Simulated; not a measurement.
**ZnRe: what symmetry allows forces and stress to be**

```
CELL_PARAMETERS angstrom
2.71584 0.00000 0.00000
-1.35792 2.35199 0.00000
0.00000 0.00000 4.84559
ATOMIC_POSITIONS crystal
Zn 0.00000 0.00000 0.02225
Re 0.33333 0.66667 0.47775
```

The calculation used DFT PBEsol, scalar-relativistic, plane waves, PAW.

Settings: cutoff 420 eV, Γ-centred mesh 15×15×8 on the computed 2-atom cell, Gaussian smearing of 0.10 eV; no spin polarisation.

This distorted cell has space group P3m1, with 6 operations.

Q: Without a calculation: in which directions can each atom feel a force?

A: A force must be left unchanged by every operation that keeps its atom in place, so it lies in the space that those operations leave fixed. Atoms that the group maps onto each other feel forces of one size.
```tsv
atom	site symmetry	operations at the site	equivalent to atom	allowed force (Cartesian)
Zn1	3m.	6	1	along (0.00, 0.00, 1.00)
Re2	3m.	6	2	along (0.00, 0.00, 1.00)
```

That leaves 2 independent force components of 6, tied by 1 condition that the forces sum to zero, so 1 remains. A relaxation in this cell that keeps the symmetry moves the atoms in these directions alone.

Q: And the stress tensor?

A: It must be invariant under the point group, which leaves 2 independent components: yz, xz, xy vanish; xx = yy.

Q: Do the computed values obey this?

A: Yes. Forces (eV/Å):
```
Zn1  0.000  0.000 -0.996
Re2  0.000  0.000  0.996
```

Stress (GPa, compression positive, xx yy zz yz xz xy): -6.97 -6.97 -20.34 0.00 0.00 0.00. The program imposes the same operations on density, forces and stress, so this confirms the analysis and is no independent test of the calculation.

Spin–orbit coupling is left out, which can shift energies with elements as heavy as these.

Cost: the PBEsol single point behind this (2 atoms in its input) took 16 s (wall time) on one thread (processor not recorded). The program was a development build.
